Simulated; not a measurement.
## HPbNO$_{4}$ (P2_1) at 3 levels of theory

One geometry, relaxed with PBE; plane waves with PAW potentials, scalar-relativistic. No spin polarisation. Gaps are the least over mesh and band path; pressure is positive in compression, and isn't given for hybrids.

```
H Pb N O
1.0
     6.43453    0.00000    0.00872
     0.00000    4.11089    0.00000
    -3.14884    0.00000    7.72026
H Pb N O
2 2 2 8
Direct
  0.29356 0.09662 0.51195
  0.70644 0.59662 0.48805
  0.98504 0.60504 0.29264
  0.01496 0.10504 0.70736
  0.59230 0.36587 0.79290
  0.40770 0.86587 0.20710
  0.12824 0.09198 0.45672
  0.41419 0.46190 0.80564
  0.78042 0.46544 0.89401
  0.58396 0.16262 0.67325
  0.87176 0.59198 0.54328
  0.58581 0.96190 0.19436
  0.21958 0.96544 0.10599
  0.41604 0.66262 0.32675
```

```tsv
level	cutoff (eV)	k mesh	gap (eV)	pressure (GPa)
PBE	420	4×6×4	3.30	0.0
r2SCAN	500	4×6×4	3.68	-3.3
HSE06	420	4×4×4	4.74	-
```

Spin-orbit coupling matters for the bands of heavy elements and is left out. The cell holds layers, chains or molecules and no dispersion correction was added, so their binding is poorly described.

It was reached by relaxing an invented guess, and it needn't be the stable form of this composition.

Wall time of the runs with 14 atoms in the input, where recorded: PBE single point (2 runs), 4 to 51 s each; PBE cell relaxation, 55 s; r2SCAN single point, 76 s; HSE06 single point, 15 min. They ran on 5 threads of Intel Xeon Platinum 8375C (Ice Lake). The times give a sense of scale, and aren't a controlled comparison. The hosts were shared with other jobs. The program was a development build.
